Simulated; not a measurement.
### Question
Bulk modulus by a P(V) fit from LDA minus that from PBE (% of the latter), each on its own relaxed cell (plane waves, PAW; no spin–orbit coupling, no Hubbard U), over 13 phases of the class «rare-earth compounds»: what sign and size do you expect?

### Answer
Mean 21 %, median 22 %, mean absolute 21 %; eight in ten lie between 15 and 27 %, and 100 % are above zero.

The phases are those computed here (of each formula those with measured values and the lowest at some level), not a balanced benchmark, and neither functional is the truth. Pairs that end in unlike spin orders or unlike minima (c/a over 6 % apart, 30 % for weakly bound crystals), magnets with 4f shells, solids of gases and phases set aside for tests are left out.

One phase, CeO2, was run with the 4f shell in the valence; that shell is formally empty there (Ce⁴⁺).

Began spin-polarised and lost the moments: CeO2, fluorite with PBE. All cells were relaxed under the symmetry of their starts (and spin orders); stability against distortions was not tested throughout. Named crystals with no word on spin ran without spin polarisation. No Hubbard U is applied. Scalar-relativistic: spin–orbit coupling is off unless named, which matters more the heavier the elements.

Potentials: the later of the program's two PAW sets.

The program is a plane-wave DFT code.
